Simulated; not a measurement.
Values for one crystal, relaxed and computed with HSE06 in a plane-wave PAW code; other levels are named.

* **Volume per atom**: 40.49 Å³
* **Band gap**: 1.03 eV (direct)
* **Pressure derivative B′**: 4.6
* **Conduction-band minimum**: at R
* **Bulk modulus (Birch–Murnaghan fit)**: 20.7 GPa
* **Valence-band maximum**: at R

Q: Pick the material that matches.
(A) CsSnBr3, cubic perovskite
(B) BaHfO3, cubic perovskite
(C) Cs2AgBiBr6, Fm-3m (Bi on 4a, Ag on 4b, Cs on 8c, Br on 24e)
(D) CuCl, zinc blende

A: A, CsSnBr3, cubic perovskite

Space group Pm-3m (cubic perovskite). Symmetry was held in the HSE06 relaxation. The volume grew by 18 % from the generated starting cell, over a PBEsol relaxation and then the HSE06 one. The hybrid was solved on a coarse mesh, the path and, where they were found, the r²SCAN edge points; its band edges are the extreme levels among these. Scalar-relativistic: spin–orbit coupling is off unless named, which matters more the heavier the elements.

Potentials: the later of the program's two PAW sets.
